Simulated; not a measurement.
Given:

HgSe (zinc blende)

```xyz
2
Lattice="0.0000 3.1300 3.1300 3.1300 0.0000 3.1300 3.1300 3.1300 0.0000" Properties=species:S:1:pos:R:3 pbc="T T T"
Se     4.6950     4.6950     4.6950
Hg     0.0000     0.0000     0.0000
```

In each cell atom 1 (Se, nearest neighbour Hg at 2.711 Å; its periodic images, 4.4 Å or more away, move with it) moves by s·(0.707, 0.707, 0.000) (along Cartesian [110]), the rest being held.

Calculation: PBE (plane waves to 420 eV, PAW, scalar-relativistic). k mesh 10×10×10 (Γ-centred), Fermi-Dirac smearing 0.05 eV. The energy includes the smearing's −TS. With partly filled bands, energies and forces of such displacements shift with the k mesh and the smearing. At this level the bands of HgSe touch or barely overlap. HgSe was relaxed with its symmetry unable to fall. Spin-orbit coupling is left out, though Hg is heavy. The relaxed volume of HgSe is well above the measured one; the method has no dispersion term. The zero of ΔE is the undisplaced structure.

The scan covers s from -0.540 to 0.540 Å in 11 points.

**Question.** Is this a single well or a double well?

**Answer.** A single well with its minimum at or next to zero displacement.

**Question.** Is the energy the same for equal positive and negative displacements?

**Answer.** Even: the same for both signs. With its periodic images moving along, the atom's site symmetry in this cell is -43m.

**Question.** What is the energy change at s = 0.540 Å?

**Answer.** 542 meV/cell.

**Question.** What force acts on the atom along the line at s = -0.540 Å?

**Answer.** 2.60 eV/Å.

**Question.** What is the force constant k = d²E/ds² of this move at s = 0?

**Answer.** 2.54 eV/Å².

(For displaced atoms, the force is minus the slope of the energy, and its curvature is a force constant, which sets phonon frequencies.)
